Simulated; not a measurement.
A starting guess for Rb:

```
CELL_PARAMETERS angstrom
     -2.79500     2.79500     2.79500
      2.79500    -2.79500     2.79500
      2.79500     2.79500    -2.79500
ATOMIC_POSITIONS crystal
  Rb 0.00000 0.00000 0.00000
```

**Question.** What pressure does DFT-LDA with PAW potentials find here?

**Answer.** -0.3 GPa.

**Question.** Cell and atoms are relaxed under the start's symmetry. What changes?

**Answer.** The volume shrinks by 10.5 % and the energy changes by -10 meV/atom; space group Im-3m. Structure at the end of this first relaxation, on a coarse k-mesh:
```
CELL_PARAMETERS angstrom
     -2.69373     2.69373     2.69373
      2.69373    -2.69373     2.69373
      2.69373     2.69373    -2.69373
ATOMIC_POSITIONS crystal
  Rb 0.00000 0.00000 0.00000
```

The LDA relaxation kept the symmetry of its start.

Potentials: the later of the program's two PAW sets.
